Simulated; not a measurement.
Cu3Au (Cu3Au type)

```
CELL_PARAMETERS angstrom
      3.73477     0.00000     0.00000
      0.00000     3.73477     0.00000
      0.00000     0.00000     3.73477
ATOMIC_POSITIONS crystal
  Cu 0.00000 0.50000 0.50000
  Cu 0.50000 0.50000 0.00000
  Cu 0.50000 0.00000 0.50000
  Au 0.00000 0.00000 0.00000
```

Grid over V/V₀ and (c/a)/(c/a)₀, subscript 0 meaning the relaxed cell; the conventional c axis lies along z; no internal relaxation.

Method: r2SCAN (plane waves to 500 eV, PAW, scalar-relativistic). k mesh 13×13×13 (Γ-centred), Fermi-Dirac smearing 0.05 eV. Energies are smeared free energies. With partly filled bands, the response to shear is sensitive to the k mesh, so small differences along c/a are uncertain. Cu3Au is run without spin polarisation. Cu3Au was relaxed with its symmetry unable to fall. Spin-orbit coupling is left out, though Au is heavy. The last digit holds for this mesh only.

Changes of ΔE (meV/atom) from the point V/V₀ = 1.000, (c/a)/(c/a)₀ = 1.000 when one coordinate moves alone (two changes are said to add if the coupling is within 5 % of the smaller one, nearly so within 20 %):

```tsv
point	change
V/V₀ = 1.000, (c/a)/(c/a)₀ = 0.880	20.2
V/V₀ = 1.000, (c/a)/(c/a)₀ = 0.940	5.9
V/V₀ = 0.920, (c/a)/(c/a)₀ = 1.000	49.6
V/V₀ = 0.960, (c/a)/(c/a)₀ = 1.000	11.4
V/V₀ = 1.040, (c/a)/(c/a)₀ = 1.000	9.6
V/V₀ = 1.080, (c/a)/(c/a)₀ = 1.000	35.5
V/V₀ = 1.000, (c/a)/(c/a)₀ = 1.060	6.7
V/V₀ = 1.000, (c/a)/(c/a)₀ = 1.120	28.1
```

Question: What is the change at V/V₀ = 1.080, (c/a)/(c/a)₀ = 0.880, where both move, and how far is it from the sum?

Answer: The sum of the single changes is 35.5 + (20.2) = 55.7; the calculation gives 52.6, so the coupling contributes -3.1 (under 20 % of the smaller single change, nearly additive).

Question: Do the two effects add at V/V₀ = 0.960, (c/a)/(c/a)₀ = 1.120? Give the computed change.

Answer: The sum of the single changes is 11.4 + (28.1) = 39.5; the calculation gives 42.4, so the coupling contributes 2.9 (over 20 % of the smaller single change, not additive).

(A scan under strain: stresses follow from slopes of the energy per volume, elastic moduli from its curvatures.)
